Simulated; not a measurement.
RuRhN₂:
```cif
data_N6Rh3Ru3
_chemical_formula_sum 'Ru3 Rh3 N6'
_space_group_name_H-M_alt 'R-3m :H'
_space_group_IT_number 166
_space_group_name_Hall '-R 3 2"'
_cell_length_a 2.75759
_cell_length_b 2.75759
_cell_length_c 19.16788
_cell_angle_alpha 90.000
_cell_angle_beta 90.000
_cell_angle_gamma 120.000
loop_
_atom_site_label
_atom_site_type_symbol
_atom_site_symmetry_multiplicity
_atom_site_Wyckoff_symbol
_atom_site_fract_x
_atom_site_fract_y
_atom_site_fract_z
_atom_site_occupancy
Ru1 Ru 3 b 0.00000 0.00000 0.50000 1
Rh1 Rh 3 a 0.00000 0.00000 0.00000 1
N1 N 6 c 0.00000 0.00000 0.09971 1
```
(The calculation used a cell of 4 atoms; values per cell refer to that cell.)

Relaxed at zero pressure with DFT-PBEsol with PAW potentials.

**Question.** The volume is raised by 6 % and shape and atoms relax at that volume. What pressure results, and how do the axes share the change?

**Answer.** -13.4 GPa; a 2.8 %, b 2.8 %, c 0.4 %; the energy rises by 28 meV/atom.

**Question.** Give the new structure.

**Answer.** 
Space group R-3m, hexagonal axes (No. 166); a = b = 2.8341 Å, c = 19.2352 Å, α = β = 90.00°, γ = 120.00°

```
atom  site  symmetry       x       y       z
----  ----  --------  ------  ------  ------
Ru      3b       -3m  0.0000  0.0000  0.5000
Rh      3a       -3m  0.0000  0.0000  0.0000
N       6c        3m  0.0000  0.0000  0.1007
```

The phase is kept; no other phase was compared at this pressure.

The start of the workflow was typed in or built on a structure type; neither database checked (COD, Materials Project) lists it. Its standing as an ambient phase is unchecked. The cell was relaxed with PBEsol under the symmetry of its start; its stability against distortions is not shown here. Both runs were spin-polarised: the zero-pressure cell keeps a small moment (0.13 μB per cell, mostly on Ru), which was lost in the expanded cell. Its formation energy is positive at this level, so the cell may be metastable or incomplete.

Potentials: the earlier of the program's two PAW sets. The files were generated under PBE; for other functionals the program regenerates the frozen cores, and for LDA and PBEsol the local potential too.
